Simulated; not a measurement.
CrHgF6, settings compared

Run with:

```bash
dft run input.yaml --threads 1 --pin off --max-ram 2560MiB --backend cpu --events-out ev --progress --plain --runs-dir out
```

Input:

```yaml
crystal:
  lattice:
    - [5.641562, 0.0, 0.0]
    - [-2.415335, -4.74099, 0.0]
    - [0.0, 0.0, 13.526234]
  atoms:
    - { symbol: F, position: [0.54856, 0.927698, 0.295365] }
    - { symbol: F, position: [0.622544, 0.445415, 0.193212] }
    - { symbol: F, position: [0.700152, 0.028991, 0.095975] }
    - { symbol: F, position: [0.102407, 0.537952, 0.138142] }
    - { symbol: F, position: [0.01943, 0.022873, 0.236881] }
    - { symbol: F, position: [0.204298, 0.101901, 0.022204] }
    - { symbol: Cr, position: [0.813651, 0.232627, 0.218521], spin: 1.9 }
    - { symbol: Hg, position: [0.453368, 0.571149, 0.055683] }
kpoints:
  mp_grid: { grid: [4, 4, 1], shift: [0.5, 0.0, 0.0] }
magnetization:
  spin_polarized: true
scf:
  occupations: { method: gaussian, width: 0.0288 }
hamiltonian:
  pseudopotentials: { kind: paw }
  xc: r2scan
basis:
  ecutwfc: 500
output:
  forces: true
  stress: true
  eigenvalues: true
  write_density: true
  write_potential: true
  elf: true
  volumetric_format: npy
```

Origin of the cell: a slab in vacuum, so it need not be a known compound.

Output of this run (shortened):

```
Pseudopotentials: kind: paw
Pseudopotential: F, paw, valence charge 7, recommended cutoff 500 eV (meta_gga), F.paw
Pseudopotential: Cr, paw, valence charge 14, recommended cutoff 500 eV (meta_gga), Cr.paw
Pseudopotential: Hg, paw, valence charge 20, recommended cutoff 500 eV (meta_gga), Hg.paw
Functional definition: r2SCAN
  exchange = r2scan_x(k0 = k0, k1 = k1, a1 = a1)
  correlation = r2scan_c
Crystal: 8 atoms, lattice volume = 361.781 Å³
Basis set: ecut = 500 eV, 9211 PW (Γ), exchange–correlation on 180×160×400 points (64 copies of the dense FFT grid, shifted against one another)
Bands: 47, of which v1, the nominal top of the filled ones, is band 38 counted from 1 (37 counted from 0)
Symmetry: 1 space group operations
[… 13 lines left out …]
Initial density: superposition of atomic densities (neutral atoms: chi_scale 0, normalization atom)
Starting moments: Σ|m| = 1.9 μB on 1 of 8 sites
Functional: x = r2scan, c = r2scan; τ floored in thin density (d = 2e-4 eV/Å³)
SCF iter   1: F=—  HF=-22072.507195 eV  Δρ=5.26e-2  dr2=4.30e1  dr2_τ=4.30e-1  dr2_m=2.05e-1  M=2.000 μB ∫|m|=2.104 μB
SCF iter   2: F=—  HF=-22068.397290 eV  Δρ=3.83e-2  dr2=2.54e1  dr2_τ=1.16e-1  dr2_m=7.86e-2  M=2.000 μB ∫|m|=2.151 μB  defer=58  κ⁻¹=1.0e0(r=1)
SCF iter   3: F=—  HF=-22066.043379 eV  Δρ=3.78e-2  dr2=1.17e1  dr2_τ=1.87e-1  dr2_m=9.56e-1  M=2.382 μB ∫|m|=3.095 μB  defer=55  κ⁻¹=4.8e-2(r=2)
SCF iter   4: F=—  HF=-22066.034009 eV  Δρ=2.29e-2  dr2=3.95e0  dr2_τ=8.71e-2  dr2_m=2.52e-1  M=2.000 μB ∫|m|=2.437 μB  defer=49  κ⁻¹=3.2e-2(r=3)
SCF iter   5: F=—  HF=-22065.721426 eV  Δρ=1.21e-2  dr2=1.01e0  dr2_τ=2.46e-2  dr2_m=4.64e-2  M=2.000 μB ∫|m|=2.503 μB  defer=64  κ⁻¹=3.4e-3(r=4)
[… 9 lines left out …]
SCF iter  15: F=—  HF=-22065.720349 eV  Δρ=1.60e-5  dr2=7.67e-7  dr2_τ=2.81e-8  dr2_m=4.02e-8  M=2.000 μB ∫|m|=2.715 μB  defer=64  κ⁻¹=2.3e-7(r=8)
SCF iter  16: F=—  HF=-22065.720350 eV  Δρ=1.09e-5  dr2=2.82e-7  dr2_τ=1.26e-8  dr2_m=1.53e-8  M=2.000 μB ∫|m|=2.715 μB  defer=64  κ⁻¹=1.8e-6(r=8)
SCF iter  17: F=—  HF=-22065.720351 eV  Δρ=7.08e-6  dr2=1.16e-7  dr2_τ=4.83e-9  dr2_m=5.87e-9  M=2.000 μB ∫|m|=2.715 μB  defer=64  κ⁻¹=1.3e-5(r=8)
SCF iter  18: F=—  HF=-22065.720352 eV  Δρ=4.85e-6  dr2=5.33e-8  dr2_τ=2.15e-9  dr2_m=3.80e-9  M=2.000 μB ∫|m|=2.715 μB  defer=64  κ⁻¹=5.9e-6(r=8)
SCF iter  19: F=-22065.720352 eV  HF=-22065.720352 eV  Δρ=2.65e-6  dr2=4.28e-8  dr2_τ=6.73e-10  dr2_m=1.09e-9  M=2.000 μB ∫|m|=2.715 μB
WARN: The output density's exchange-correlation potential varies sharply where the density is thin. Do not read a vacuum level from v_tot or v_xc, or from such a field of the output density. […]
SCF 1 converged in 19 iterations: F = -22065.720352 eV  dr2 = 4.28e-8
this state was not tested for a lower state beside it, because the mixer in use, unlike msr1, does not test its closes by its own steps (another_mixer; see scf.mixing.algorithm and scf.lower_state_search)
SCF converged after 19 iterations
Magnetization: 2.0000 μB (39.0000 up, 37.0000 down)
Absolute magnetization: 2.7287 μB (∫|ρ↑−ρ↓|, with the PAW one-centre terms)
Spin contamination: 0.1385 ħ² per cell (⟨S²⟩ above its minimum at these occupations)
Per-site moments (μB) at R_I (Å): [(-0.052858, 0.798423), (-0.016232, 0.790203), (0.005610, 0.793642), (-0.021695, 0.832427), (-0.099563, 0.807413), (-0.054567, 0.943193), (1.886787, 0.790203), (-0.005193, 0.911054)]
Free energy (F): -22065.720352 eV
Harris-Foulkes:  -22065.720352 eV  (|F-HF|=7.73e-9)
Internal energy: -22065.720352 eV  (E = F + TS)
E sigma→0 (E₀):  -22065.720352 eV
Fermi energy:    -4.475548 eV
--- Per-component energies (eV) ---
  E_band       = -1771.256523
  E_kinetic    = 2163.061614
  E_local      = -30183.634945  (includes V_loc(G=0)·N_el)
  E_nonlocal   = 590.081033
  E_hartree    = 13926.775673
  E_xc         = -808.278706
  E_vxc        = -1169.971829  (∫ρ·V_xc dr)
  E_paw        = -12384.491979  (= ΣΔE_a)
  E_vpaw       = -1109.115944  (= ΣTr[D̂ρ^β])
  E_aug_tail   = 0.006718  (compensation charges beyond the density's cutoff)
  E_vtau       = 84.760126  (kinetic-family band-sum trace: ∫τ·v_τ [+ j·A + Jᵃ·Aᵃ] dr)
  E_ewald      = 4631.369843
  E_core_change = -0.609604  (= ΣΔE_core)
  E_smearing   = -0.000000  (= −TS)
[… 6 lines left out …]
  atom   4  F     -1.244974     1.504895     1.691870
  atom   5  F     -2.475931    -2.336634    -0.231095
  atom   6  F      0.459766    -2.093170     0.073122
  atom   7  Cr     0.868838     3.523043    -1.882862
  atom   8  Hg    -0.020419     1.498001    -0.028850
  max |Σ_I F_I| component: 5.11e-5 eV/Å
--- Stress (GPa, compression-positive) ---
       -3.455146      -0.491083       0.103118
       -0.491171      -8.054901      -1.230932
        0.103281      -1.231002      -2.593834
  P = ⅓ Tr σ = -4.7013 GPa (-47.013 kbar)
```

The same input was run again with these changes:

1. `scf.occupations.width` 0.0288 → default; `scf.occupations.method` gaussian → tetrahedron_uncorrected
2. `basis.ecutwfc` 500 → "550 eV"; `scf.initial_density.chi_scale` default → 0.0; `hamiltonian.pseudopotentials` { kind: paw } → { kind: paw, source: jth }
3. `scf.convergence.dr2_threshold` default → 1.0e-11
4. `magnetization` { spin_polarized: true } → default; `crystal.atoms[0].spin` default → 2.0; `scf.max_iter` default → 75; typed moments: F1 2, Cr7 1.9

```json
{"run": "base", "end": "converged", "SCF iterations": "19", "P (GPa)": "-4.70", "max force component (eV/Å)": "3.523", "moment (μB)": "2.00", "ΔE(σ→0) (meV/atom)": "0"}
{"run": "1", "end": "converged", "SCF iterations": "21", "P (GPa)": "-4.70", "max force component (eV/Å)": "3.523", "moment (μB)": "2.00", "ΔE(σ→0) (meV/atom)": "0.00"}
{"run": "2", "end": "converged", "SCF iterations": "26", "P (GPa)": "-4.56", "max force component (eV/Å)": "3.458", "moment (μB)": "2.00", "ΔE(σ→0) (meV/atom)": "–"}
{"run": "3", "end": "converged", "SCF iterations": "27", "P (GPa)": "-4.70", "max force component (eV/Å)": "3.523", "moment (μB)": "2.00", "ΔE(σ→0) (meV/atom)": "0.00"}
{"run": "4", "end": "input refused", "SCF iterations": "0", "P (GPa)": "–", "max force component (eV/Å)": "–", "moment (μB)": "–", "ΔE(σ→0) (meV/atom)": "–"}
```

Energies are compared only where functional, datasets, charge and starting cell are the same.

Caveats of the base run: no dipole correction across the slab; no spin-orbit coupling, though heavy elements are present; one start, so the magnetic state may not be the lowest; stress and pressure are means over slab and vacuum; the exchange-correlation potential is rough where the density is thin.

Run 2: the cutoff lies below the datasets' advice.

The base run took 3.1 min on 1 thread of Intel(R) Xeon(R) Platinum 8488C (Sapphire Rapids), with other jobs on the host, peak memory 1.4 GiB, from the program's own first density.
